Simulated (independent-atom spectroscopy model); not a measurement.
X-ray reflectivity of Rh / GaN / BN / GaAs

Simulated: specular X-ray reflectivity by Parratt recursion with Névot-Croce roughness and Henke factors; no beam divergence or background; θ is the grazing angle of incidence, not 2θ. Photon energy 8047.8 eV; layers from the top.

```
layer  density (g/cm³)  thickness (nm)  roughness of its top (nm)
   Rh            10.71            2.73                       0.13
  GaN             5.35            4.65                       0.86
   BN             1.82            3.65                       0.58
 GaAs             5.32       substrate                       0.75
```

(θ (°), log₁₀ R): (0.100, -0.02), (0.150, -0.03), (0.200, -0.04), (0.250, -0.06), (0.300, -0.23), (0.350, -0.49), (0.400, -0.51), (0.450, -0.64), (0.500, -0.85), (0.550, -1.15), (0.600, -1.53), (0.650, -1.85), (0.700, -1.88), (0.750, -1.79), (0.800, -1.76), (0.850, -1.80), (0.900, -1.90), (0.950, -2.06), (1.000, -2.25), (1.050, -2.45), (1.100, -2.62), (1.150, -2.74), (1.200, -2.85), (1.250, -2.96), (1.300, -3.09), (1.350, -3.21), (1.400, -3.28), (1.450, -3.30), (1.500, -3.29), (1.550, -3.30), (1.600, -3.35), (1.650, -3.45), (1.700, -3.59), (1.750, -3.73), (1.800, -3.84), (1.850, -3.87), (1.900, -3.84), (1.950, -3.82), (2.000, -3.81), (2.050, -3.83), (2.100, -3.87), (2.150, -3.94), (2.200, -4.00), (2.250, -4.07), (2.300, -4.13), (2.350, -4.18), (2.400, -4.22), (2.450, -4.26), (2.500, -4.29), (2.550, -4.32), (2.600, -4.35), (2.650, -4.37), (2.700, -4.40), (2.750, -4.44), (2.800, -4.48), (2.850, -4.53), (2.900, -4.58), (2.950, -4.62), (3.000, -4.66), (3.050, -4.69)

The reflectivity stays below one half from 0.35° on. Away from its ends the grid shows 2 minima deeper than 0.02 in log₁₀ R, and log₁₀ R is -4.7 at 3.05°.
